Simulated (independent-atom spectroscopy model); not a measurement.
**SiOs: electron backscattering and penetration**

Material: SiOs, density 13.71 g/cm³ (from a cell in the Crystallography Open Database). Simulated by single-scattering Monte Carlo in a thick homogeneous target (6000 tracks per energy, so values carry statistical noise): Dirac partial-wave elastic cross sections of free atoms and continuous slowing down by the Joy-Luo formula, without straggling or secondary electrons. Tracks are followed down to 3 % of the beam energy or 100 eV, whichever is larger.

Beam tilt 0° from the normal.

```tsv
beam (keV)	backscatter coefficient	mean exit energy / beam energy	depth holding 99 % of tracks (nm)	median deposition depth (nm)	radius holding 90 % of exits (nm)
7	0.41	0.75	150	42	70
20	0.44	0.76	730	210	370
25	0.44	0.76	1000	290	530
```

Run: 1.6 s of CPU time on 1 thread of Intel(R) Xeon(R) Processor @ 2.60GHz (shared host), peak memory 0.87 GiB.
